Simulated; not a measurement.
LaCu2 in space group P6/mmm (No. 191; La on 1a, Cu on 2d) at seven volumes, DFT-r²SCAN with PAW potentials, shape and atoms relaxed at each. One row is withheld.

```csv
V (Å³/atom),P (GPa)
18.779,7.82
19.398,4.90
20.017,?
20.636,0.00
21.255,-1.98
21.874,-3.69
22.493,-5.17
```

Problem. Fit the shown pressures and predict the withheld one.

Solution. Third-order Birch–Murnaghan: P = (3/2)B₀(x^(7/2) − x^(5/2))[1 + (3/4)(B′ − 4)(x − 1)] with x = (V₀/V)^(2/3). Least squares on the six rows gives V₀ = 20.639 Å³/atom, B₀ = 70.27 GPa, B′ = 3.55. At V = 20.017, x = 1.0206 and P = 2.27 GPa. The run itself gave 2.29 GPa.

The workflow started from an entry of the Crystallography Open Database (COD). Whether it is the stable phase at ambient conditions was not checked. The r²SCAN relaxation kept the symmetry of its start; whether a distortion lowers the energy is not shown. The run is not spin-polarised. Scalar-relativistic: spin–orbit coupling is off unless named, which matters more the heavier the elements.

Potentials: the later of the program's two PAW sets.
